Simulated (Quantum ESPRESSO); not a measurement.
KZnF₃, space group P4/mmm (No. 123):

```xyz
5
Lattice="4.0069 0.0000 0.0000 0.0000 4.0069 0.0000 0.0000 0.0000 4.1284" Properties=species:S:1:pos:R:3 pbc="T T T"
K      0.0000     0.0000     0.0000
Zn     2.0035     2.0035     2.0642
F      0.0000     2.0035     2.0642
F      2.0035     0.0000     2.0642
F      2.0035     2.0035     0.0000
```
The cell was made here from a computed Materials Project entry: strained by +2 % along the cube axis and by -1 % across it, atoms relaxed (PBE without dispersion, pw.x of a modified build of Quantum ESPRESSO, symmetry kept). The parent is KZnF3 in Pm-3m; whether this form has been observed was not checked. Stability against distortions was not tested.

| site | Wyckoff letter | site symmetry |
|---|---|---|
| K | a | 4/mmm |
| Zn | d | 4/mmm |
| F1 | e | mmm |
| F2 | c | 4/mmm |

Cores are frozen. Against all-electron runs on small test molecules, this scheme's |Vzz| missed by +4 % on Zn, −6 to +4 % (−29 % in KF) on F.

Question: Where does symmetry force the field gradient to vanish or to be axial, and what does the PAW reconstruction of the field gradient on a scalar-relativistic PBE ground state (Quantum ESPRESSO, JTH datasets) give?

Answer: 
```json
[
 {"site": "K", "by symmetry": "axial, η = 0 (an axis of order 3 or more)", "Vzz (a.u.)": "under 0.02", "η_Q": "–"},
 {"site": "Zn", "by symmetry": "axial, η = 0 (an axis of order 3 or more)", "Vzz (a.u.)": "0.180", "η_Q": "0.00"},
 {"site": "F1", "by symmetry": "η is free", "Vzz (a.u.)": "1.064", "η_Q": "0.03"},
 {"site": "F2", "by symmetry": "axial, η = 0 (an axis of order 3 or more)", "Vzz (a.u.)": "0.980", "η_Q": "0.00"}
]
```
